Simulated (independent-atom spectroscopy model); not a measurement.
**X-ray reflectivity of Zr / HfN / PbS / Sc / Si**

Calculated: specular X-ray reflectivity by Parratt recursion with Névot-Croce roughness and Henke factors; no beam divergence or background; θ is the grazing angle of incidence, not 2θ. Photon energy 8047.8 eV; layers from the top.

```
layer  density (g/cm³)  thickness (nm)  roughness of its top (nm)
   Zr                6            5.76                       0.91
  HfN            12.31            2.52                       0.74
  PbS             6.61            6.09                       0.84
   Sc             2.58            16.3                        0.6
   Si             2.33       substrate                        0.8
```

(θ (°), log₁₀ R): (0.080, -0.01), (0.110, -0.02), (0.140, -0.02), (0.170, -0.03), (0.200, -0.04), (0.230, -0.05), (0.260, -0.07), (0.290, -0.10), (0.320, -0.14), (0.350, -0.22), (0.380, -0.35), (0.410, -0.56), (0.440, -0.88), (0.470, -1.31), (0.500, -1.83), (0.530, -2.48), (0.560, -3.26), (0.590, -4.19), (0.620, -3.54), (0.650, -2.83), (0.680, -2.44), (0.710, -2.21), (0.740, -2.09), (0.770, -2.03), (0.800, -2.02), (0.830, -2.06), (0.860, -2.14), (0.890, -2.27), (0.920, -2.44), (0.950, -2.67), (0.980, -2.93), (1.010, -3.24), (1.040, -3.61), (1.070, -4.04), (1.100, -4.44), (1.130, -4.64), (1.160, -4.69), (1.190, -4.64), (1.220, -4.47), (1.250, -4.26), (1.280, -4.09), (1.310, -3.97), (1.340, -3.90), (1.370, -3.87), (1.400, -3.90), (1.430, -3.99), (1.460, -4.14), (1.490, -4.36), (1.520, -4.65), (1.550, -5.06), (1.580, -5.76), (1.610, -7.18), (1.640, -5.80), (1.670, -5.39), (1.700, -5.23), (1.730, -5.20), (1.760, -5.26), (1.790, -5.38), (1.820, -5.55), (1.850, -5.74)

The reflectivity stays below one half from 0.38° on. Away from its ends the grid shows 3 minima deeper than 0.02 in log₁₀ R, and log₁₀ R is -5.7 at 1.85°.
